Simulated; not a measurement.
CaGaN: vacancy hop by nudged elastic band

The input file (plane waves):

```yaml
crystal:
  lattice:
    - [7.120314, 0.0, 0.0]
    - [0.0, 7.120314, 0.0]
    - [0.0, 0.0, 7.537161]
  atoms:
    - { symbol: Ga, position: [0.00343795, 0.25165496, 0.08499381] }
    - { symbol: Ga, position: [0.252825, -0.00309153, 0.91604401] }
    - { symbol: Ca, position: [0.24752854, -0.00157938, 0.3528351] }
    - { symbol: "N", position: [-0.00070786, 0.24871046, 0.32783355] }
    - { symbol: "N", position: [0.25344497, 0.00281013, 0.67159578] }
    - { symbol: Ga, position: [0.00017835, 0.75114211, 0.08278719] }
    - { symbol: Ga, position: [0.24925287, 0.49842374, 0.91207013] }
    - { symbol: Ca, position: [-0.00278687, 0.75259632, 0.65636845] }
    - { symbol: Ca, position: [0.24908769, 0.50511626, 0.35250211] }
    - { symbol: "N", position: [-0.00035752, 0.7505589, 0.33358508] }
    - { symbol: "N", position: [0.25183912, 0.50240518, 0.67006062] }
    - { symbol: Ga, position: [0.49605532, 0.25031694, 0.08281607] }
    - { symbol: Ga, position: [0.74899038, -0.00444462, 0.91494058] }
    - { symbol: Ca, position: [0.50420708, 0.2490209, 0.64910483] }
    - { symbol: Ca, position: [0.74715859, 0.00054248, 0.34769789] }
    - { symbol: "N", position: [0.49855255, 0.25151295, 0.33277847] }
    - { symbol: "N", position: [0.74805667, 0.00030346, 0.66788161] }
    - { symbol: Ga, position: [0.49875805, 0.74641331, 0.0848537] }
    - { symbol: Ga, position: [0.7493163, 0.50068183, 0.91423221] }
    - { symbol: Ca, position: [0.50206346, 0.75269937, 0.65181834] }
    - { symbol: Ca, position: [0.74733244, 0.5003842, 0.34877363] }
    - { symbol: "N", position: [0.49738809, 0.74632245, 0.32963326] }
    - { symbol: "N", position: [0.74794565, 0.49760066, 0.67334775] }
kpoints:
  mp_grid: { grid: [2, 2, 2] }
magnetization:
  spin_polarized: false
scf:
  occupations: { method: fermi_dirac, width: 0.1 }
hamiltonian:
  pseudopotentials: { kind: paw }
  xc: pbe
basis:
  ecutwfc: 420
neb:
  images: 5
  relax_end_points: true
  climbing: true
  f_tol: 0.1
  max_iterations: 40
  order_check: false
  final_atoms:
    - { symbol: Ga, position: [0.00343795, 0.25165496, 0.08499381] }
    - { symbol: Ga, position: [0.252825, -0.00309153, 0.91604401] }
    - { symbol: Ca, position: [0.24752854, -0.00157938, 0.3528351] }
    - { symbol: "N", position: [-0.00070786, 0.24871046, 0.32783355] }
    - { symbol: "N", position: [0.25344497, 0.00281013, 0.67159578] }
    - { symbol: Ga, position: [0.00017835, 0.75114211, 0.08278719] }
    - { symbol: Ga, position: [0.24925287, 0.49842374, 0.91207013] }
    - { symbol: Ca, position: [-0.00278687, 0.75259632, 0.65636845] }
    - { symbol: Ca, position: [-0.00158291, 0.24734844, 0.6461558] }
    - { symbol: "N", position: [-0.00035752, 0.7505589, 0.33358508] }
    - { symbol: "N", position: [0.25183912, 0.50240518, 0.67006062] }
    - { symbol: Ga, position: [0.49605532, 0.25031694, 0.08281607] }
    - { symbol: Ga, position: [0.74899038, -0.00444462, 0.91494058] }
    - { symbol: Ca, position: [0.50420708, 0.2490209, 0.64910483] }
    - { symbol: Ca, position: [0.74715859, 0.00054248, 0.34769789] }
    - { symbol: "N", position: [0.49855255, 0.25151295, 0.33277847] }
    - { symbol: "N", position: [0.74805667, 0.00030346, 0.66788161] }
    - { symbol: Ga, position: [0.49875805, 0.74641331, 0.0848537] }
    - { symbol: Ga, position: [0.7493163, 0.50068183, 0.91423221] }
    - { symbol: Ca, position: [0.50206346, 0.75269937, 0.65181834] }
    - { symbol: Ca, position: [0.74733244, 0.5003842, 0.34877363] }
    - { symbol: "N", position: [0.49738809, 0.74632245, 0.32963326] }
    - { symbol: "N", position: [0.74794565, 0.49760066, 0.67334775] }
```

Run with:

```bash
dft run input.yaml --threads 4 --pin off --max-ram 8192MiB --backend cpu --events-out ev --progress --plain --runs-dir out
```

Origin of the cell: a database entry, scaled a little.

The cell is 2×2×1 cells of CaGaN with one Ca taken out; atom 9 (Ca) hops into the empty site, 3.38 Å away before the end points are relaxed. All atoms were shaken by about 0.02 Å first.

Output (shortened):

```
Warning: neb: disabling space-group detection — the band's intermediate images generally break the endpoint symmetry, so no spatial operation reduces the k-mesh or symmetrises the density, ex […]
Pseudopotentials: kind: paw
Pseudopotential: Ga, paw, valence charge 13, recommended cutoff 420 eV (normal), Ga.paw
Pseudopotential: Ca, paw, valence charge 10, recommended cutoff 420 eV (normal), Ca.paw
Pseudopotential: N, paw, valence charge 5, recommended cutoff 420 eV (normal), N.paw
Functional definition: PBE
  exchange = pbe_x(kappa = kappa, mu = beta*pi^2/3)
  correlation = pbe_c(beta = beta)
parallel-image band execution: 4 concurrent image workers
NEB image 0
Crystal: 23 atoms, lattice volume = 382.126 Å³
Basis set: ecut = 420 eV, 7469 PW (Γ), exchange–correlation on 96×96×108 points (8 copies of the dense FFT grid, shifted against one another)
[… 9 lines left out …]
Initial density: superposition of atomic densities (neutral atoms: chi_scale 0, normalization atom), corrected by the library's trained network
Functional: x = pbe(κ = 0.804, μ = 0.219515), c = pbe(β = 0.066725)
SCF iter   1: F=—  HF=-46065.040113 eV  Δρ=3.09e-3  dr2=5.77e-2  defer=62
SCF iter   2: F=—  HF=-46065.032145 eV  Δρ=1.15e-3  dr2=8.46e-3  defer=72
SCF iter   3: F=—  HF=-46065.031571 eV  Δρ=7.09e-4  dr2=2.61e-3  defer=72
[… 2 lines left out …]
SCF iter   6: F=—  HF=-46065.030569 eV  Δρ=2.39e-5  dr2=3.23e-6  defer=72
SCF iter   7: F=—  HF=-46065.030569 eV  Δρ=8.11e-6  dr2=3.41e-7  defer=72
SCF iter   8: F=-46065.030569 eV  HF=-46065.030569 eV  Δρ=3.06e-6  dr2=3.75e-8
NEB iter   1: max|band force component| = 3.350e0 eV/Å  barrier→ = 3.2097 eV  barrier← = 3.2096 eV  Δτ_max = 0.1997 Å  (60 SCF iters)
NEB iter   2: max|band force component| = 1.535e0 eV/Å  barrier→ = 1.7085 eV  barrier← = 1.7084 eV  Δτ_max = 0.1315 Å  (51 SCF iters)
NEB iter   3: max|band force component| = 5.096e-1 eV/Å  barrier→ = 1.3119 eV  barrier← = 1.3118 eV  Δτ_max = 0.0588 Å  (45 SCF iters)
NEB iter   4: max|band force component| = 1.542e-1 eV/Å  barrier→ = 1.2387 eV  barrier← = 1.2385 eV  CI = image 3  Δτ_max = 0.0425 Å  (40 SCF iters)
NEB iter   5: max|band force component| = 5.669e-2 eV/Å  barrier→ = 1.2252 eV  barrier← = 1.2251 eV  CI = image 3  Δτ_max = 0.0220 Å  (40 SCF iters)
NEB iter   6: max|band force component| = 6.888e-2 eV/Å  barrier→ = 1.2206 eV  barrier← = 1.2205 eV  CI = image 3  Δτ_max = 0.0000 Å  (7 SCF iters)
--- NEB band (7 images, 6 band iterations, 243 SCF iterations, 76 more in tests of the images' electronic states and relaxations of end points) ---
  forward barrier  = 1.220600 eV
  backward barrier = 1.220486 eV
  lagrangian_above_aufbau_ev (what the smearing adds, to first order; not taken off the barriers): saddle image -0.169057 eV, end points -0.153463 and -0.153908 eV
  climbing image's point = of an order that was not read
  energies are F+E_penalty+E_count in eV, relative to image 0
  image     s (Å)  Δ vs image 0  max|band force component| (eV/Å)
      0    0.0000      0.000000                                 —
      1    0.6214      0.272894                          4.737e-2
      2    1.2425      0.877424                          6.720e-2
  *   3    1.8694      1.220600                          3.706e-2
      4    2.4967      0.878330                          6.888e-2
      5    3.1171      0.274343                          4.814e-2
      6    3.7377      0.000114                                 —
```

The converged band:

```tsv
image	path over all atoms (Å)	ΔF (eV)	Ca x	y	z (Å)
0	0.00	0.000	1.72	3.50	2.72
1	0.62	0.273	1.48	3.26	2.97
2	1.24	0.877	1.19	2.97	3.34
3	1.87	1.221	0.89	2.67	3.77
4	2.50	0.878	0.59	2.37	4.20
5	3.12	0.274	0.30	2.08	4.57
6	3.74	0.000	0.06	1.84	4.82
```

Highest image (3), forces in eV/Å:

```xyz
23
Lattice="7.120 0.000 0.000 0.000 7.120 0.000 0.000 0.000 7.537" Properties=species:S:1:pos:R:3:forces:R:3 pbc="T T T" image=3
Ga   -0.028    1.754    0.470   -0.014   -0.014   -0.025
Ga    1.722    0.211    6.788   -0.004    0.014   -0.015
Ca    1.754   -0.153    2.617    0.002    0.003    0.000
N    -0.229    1.553    2.246    0.019    0.019    0.037
N     1.836    0.117    4.963    0.008   -0.010    0.016
Ga    0.052    5.126    0.753    0.007   -0.013    0.013
Ga    1.801    3.583    7.071    0.014    0.015    0.026
Ca    0.019    5.491    4.924   -0.001   -0.006   -0.005
Ca    0.887    2.669    3.770    0.001    0.003    0.001
N    -0.062    5.221    2.578   -0.007    0.009   -0.018
N     2.002    3.785    5.294   -0.018   -0.018   -0.035
Ga    3.345    1.834    0.753   -0.015    0.004    0.013
Ga    5.298   -0.040    6.929    0.007    0.009   -0.006
Ca    3.708    1.802    4.924   -0.004   -0.002   -0.003
Ca    5.319   -0.019    2.695   -0.005   -0.004    0.009
N     3.438    1.720    2.578    0.009   -0.009   -0.017
N     5.258   -0.080    5.114   -0.006   -0.006   -0.003
Ga    3.597    5.378    0.612   -0.011   -0.008    0.005
Ga    5.550    3.504    6.788    0.013   -0.005   -0.014
Ca    3.575    5.357    4.846    0.005    0.005   -0.007
Ca    5.185    3.536    2.617    0.005    0.001    0.006
N     3.636    5.418    2.427    0.006    0.006    0.003
N     5.455    3.618    4.963   -0.010    0.007    0.018
```

Barrier of this path: 1.22 eV forwards, 1.22 eV backwards, after 6 band iterations.

Caveats: no spin, though holes on the anions or broken bonds may carry moments; the k mesh is coarse if the cell is a metal; a small cell with a neutral vacancy and no spin, whose shape can make like sites unlike; the cell is held at a rescaled volume, and strain moves barriers; the hop was drawn among near neighbours and need not be the easiest path; few images and a loose tolerance, and neither the top nor the ends were tested for their order.

It ran for 6.3 min on 4 threads of Arm Neoverse V1, with other jobs on the host, peak memory 2.6 GiB, from the program's own first density.
